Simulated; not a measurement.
What DFT gives for HgPd

```
Hg Pd
1.0
     0.00000    2.80599    2.80599
     2.80599    0.00000    2.80599
     2.80599    2.80599    0.00000
Hg Pd
1 1
Direct
  0.00000 0.00000 0.00000
  0.25000 0.25000 0.25000
```

The numbers come from plane-wave PAW DFT: r2SCAN, no spin polarisation, 500 eV, 10×10×10 Γ-centred k points, fermi-dirac occupations (width 0.1275 eV). Nothing was relaxed.

Contacts: Hg–Pd at 2.43 Å: least valence density 0.59 e/Å³ and ELF 0.21 there. Both are smooth PAW fields, read partly inside the augmentation spheres.
Stress: The pressure is 24.6 GPa (compression positive), so with the atoms held at these fractions the cell would first expand.
Charges: Bader charges in e: Hg +0.07, Pd -0.07. In the mean Hg gives up most and Pd takes most.
At the Fermi level: It is a metal, with about 0.51 states/eV a cell as the mean within 0.25 eV of the Fermi level.
Formation energy: 0.87 eV an atom against the elements' usual phases (free molecules for gases, crystals otherwise, with no correction for O₂ or N₂), so at this geometry it isn't bound against them. Relaxing would lower it.

Origin: a known structure type with other elements, at an estimated volume, so it need not be a known compound. Caveats: atoms or cell far from equilibrium.

The run behind this (2 atoms in its input) took 18 s on one thread (processor not recorded). The program was a development build.
